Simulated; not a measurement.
input.yaml

```yaml
crystal:
  lattice:
    - [4.2890271446, 0.0, 0.0]
    - [0.0, 4.4156168246, 0.0]
    - [0.0, 0.0, 4.2890271446]
  atoms:
    - { symbol: Na, position: [0.0, -0.0403720937, 0.0] }
    - { symbol: Al, position: [0.0, 0.5579309523, 0.5] }
    - { symbol: Al, position: [0.5, -0.0754898109, 0.5] }
    - { symbol: Al, position: [0.5, 0.5579309523, 0.0] }
basis:
  ecutwfc: 420
kpoints:
  mp_grid: { grid: [8, 8, 8] }
hamiltonian:
  xc: pbe
scf:
  occupations: { method: gaussian, width: 0.1 }
output:
  forces: true
  stress: true
  eigenvalues: true
```

Command:
```bash
dft run input.yaml --threads 1 --pin off --max-ram 1331MiB --backend cpu --events-out ev --progress --plain --runs-dir out
```

Method: DFT PBE, scalar-relativistic, plane waves, PAW.

From the run's log, abridged (iterations and final results):

```
SCF iter   1: F=—  HF=-3097.651423 eV  |F-HF|=—  |Δ(HF+E_count)|=         —  Δρ=1.35e-3  dr2=3.14e-3  ethr=1.77e-3  ⟨swp⟩=6.0  Hψ=6227  notcnv=0
SCF iter   2: F=—  HF=-3097.650737 eV  |F-HF|=—  |Δ(HF+E_count)|=   6.86e-4  Δρ=8.78e-4  dr2=1.29e-3  ethr=1.75e-5  ⟨swp⟩=1.0  Hψ=1575  notcnv=0
SCF iter   3: F=—  HF=-3097.650654 eV  |F-HF|=—  |Δ(HF+E_count)|=   8.26e-5  Δρ=3.36e-4  dr2=4.48e-5  ethr=7.18e-6  ⟨swp⟩=2.7  Hψ=1518  notcnv=0
SCF iter   4: F=—  HF=-3097.650703 eV  |F-HF|=—  |Δ(HF+E_count)|=   4.91e-5  Δρ=1.06e-4  dr2=9.06e-6  ethr=2.49e-7  ⟨swp⟩=2.0  Hψ=1268  notcnv=0
SCF iter   5: F=—  HF=-3097.650704 eV  |F-HF|=—  |Δ(HF+E_count)|=   2.73e-7  Δρ=3.89e-5  dr2=7.37e-7  ethr=5.03e-8  ⟨swp⟩=2.6  Hψ=1558  notcnv=0
SCF iter   6: F=-3097.650703 eV  HF=-3097.650703 eV  |F-HF|=3.04e-10  |Δ(HF+E_count)|=   3.41e-7  Δρ=3.49e-6  dr2=1.36e-8  ethr=5.56e-10  ⟨swp⟩=5.0  Hψ=4297  notcnv=0
SCF 1 converged in 6 iterations: F = -3097.650703 eV  dr2 = 1.36e-8
SCF converged after 6 iterations
Free energy (F): -3097.650703 eV
Harris-Foulkes:  -3097.650703 eV  (|F-HF|=3.04e-10)
Internal energy: -3097.643879 eV  (E = F + TS)
E sigma→0 (E₀):  -3097.647291 eV
Entropy (-TS):   -0.006824 eV (-1.706 meV/atom)
Fermi energy:    5.492503 eV
--- Per-component energies (eV) ---
  E_band       = -186.030320
  E_kinetic    = 184.360245
  E_local      = -1471.663864  (includes V_loc(G=0)·N_el)
  E_nonlocal   = 147.834632
  E_hartree    = 568.582782
  E_xc         = -155.488094
  E_vxc        = -133.391633  (∫ρ·V_xc dr)
  E_paw        = -1664.983037  (= ΣΔE_a)
  E_vpaw       = -50.334227  (= ΣTr[D̂ρ^β])
  E_aug_tail   = -0.000039  (compensation charges beyond the density's cutoff)
  E_ewald      = -706.286504
  E_smearing   = -0.006824  (= −TS)
--- Forces (eV/Å), atoms counted from 1 ---
  atom   1  Na     0.00000000     1.62557045     0.00000000
  atom   2  Al     0.00000000    -1.24747629     0.00000000
  atom   3  Al     0.00000000     0.86935999     0.00000000
  atom   4  Al     0.00000000    -1.24747629     0.00000000
--- Stress (GPa, compression-positive) ---
        1.512658       0.000000       0.000000
        0.000000       1.311584       0.000000
        0.000000       0.000000       1.512658
  P = ⅓ Tr σ = 1.4456 GPa (14.456 kbar)
--- Band table (eV; the first three rows and the last of 75) ---
  k-point 0: bands = ["-46.5784", "-18.5255", "-18.5226", "-18.5226", "-3.5287", "3.7846", "3.8295", "3.8295", "4.2157", "4.4677", "6.7897", "10.2341", "10.3609"]
  k-point 1: bands = ["-46.5784", "-18.5254", "-18.5238", "-18.5225", "-3.4076", "2.4437", "3.9293", "3.9589", "4.5601", "5.2458", "7.4144", "9.2321", "9.4041"]
  k-point 2: bands = ["-46.5784", "-18.5269", "-18.5250", "-18.5223", "-3.0506", "0.9943", "4.2195", "4.3084", "4.8612", "5.9219", "7.9260", "8.1068", "8.8213"]
  k-point 74: bands = ["-46.5782", "-18.5289", "-18.5289", "-18.5288", "0.4497", "1.0613", "1.0613", "2.8879", "2.9825", "3.6220", "3.6220", "6.8542", "14.1080"]
```

Self-consistency was reached.

Time and hardware: the PBE single point behind this (4 atoms in its input) needed 8.3 s of wall time on one thread (processor not recorded). The program was a development build.
